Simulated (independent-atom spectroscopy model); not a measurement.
ZrCl₄: electron backscattering and penetration

Material: ZrCl₄, density 2.782 g/cm³ (from a cell in the Crystallography Open Database). Monte Carlo simulation with 6000 electron tracks, free-atom Dirac elastic cross sections and the Joy-Luo stopping power; no straggling, secondaries or channelling.

Beam tilt 70° from the normal.

| beam (keV) | backscatter coefficient | mean exit energy / beam energy | depth holding 99 % of tracks (nm) | median deposition depth (nm) | radius holding 90 % of exits (nm) |
| --- | --- | --- | --- | --- | --- |
| 5 | 0.55 | 0.78 | 290 | 67 | 190 |
| 15 | 0.56 | 0.80 | 1700 | 440 | 1100 |
| 30 | 0.57 | 0.81 | 5700 | 1400 | 3600 |

Run: 1.2 s of CPU time on 1 thread of Intel(R) Xeon(R) Processor @ 2.60GHz (shared host), peak memory 0.87 GiB.
